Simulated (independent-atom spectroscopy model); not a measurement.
# Angle-resolved photoemission from 13 nm Ru on GaAs

Simulated: angle-resolved photoelectron peak ratio of a uniform film on a substrate, with effective attenuation lengths from TPP-2M inelastic mean free paths (nominal band gaps) corrected for elastic scattering by the single-scattering albedo, Dirac-Hartree-Slater cross sections, magic-angle geometry in the dipole approximation. Angles are from the surface normal. Film Ru (12.14 g/cm³) on GaAs (5.32 g/cm³), photon energy 9251.7 eV, peaks Ru 2p3/2 (film) and As 2s (substrate).

Attenuation lengths: 5.55 nm for the film peak in the film, 6.56 nm for the substrate peak in the film and 11.0 nm in the substrate.

The ratio is R = R∞·[1 − exp(−d/(L_f cos θ))]/exp(−d/(L_s cos θ)), with L_f and L_s the first two lengths and R∞ = 4.256 the ratio of the bulk signals, which holds the third.

```csv
emission angle (°),film/substrate ratio
0,27.9
10,28.9
20,32.2
30,39.2
40,54.0
45,67.7
50,90.6
55,133
```
